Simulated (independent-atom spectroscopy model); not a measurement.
Angle-resolved photoemission from 1.5 nm WO₃ on GaN

Simulated: angle-resolved photoelectron peak ratio of a uniform film on a substrate, with effective attenuation lengths from TPP-2M inelastic mean free paths (nominal band gaps) corrected for elastic scattering by the single-scattering albedo, Dirac-Hartree-Slater cross sections, magic-angle geometry in the dipole approximation. Angles are from the surface normal. Film WO₃ (6.42 g/cm³) on GaN (6.15 g/cm³), photon energy 9251.7 eV, peaks W 3p3/2 (film) and Ga 2s (substrate).

Attenuation lengths: 8.13 nm for the film peak in the film, 9.13 nm for the substrate peak in the film and 9.61 nm in the substrate.

The ratio is R = R∞·[1 − exp(−d/(L_f cos θ))]/exp(−d/(L_s cos θ)), with L_f and L_s the first two lengths and R∞ = 1.286 the ratio of the bulk signals, which holds the third.

| emission angle (°) | film/substrate ratio |
| --- | --- |
| 0 | 0.255 |
| 10 | 0.260 |
| 20 | 0.273 |
| 30 | 0.298 |
| 40 | 0.341 |
| 45 | 0.373 |
| 50 | 0.414 |
| 55 | 0.471 |
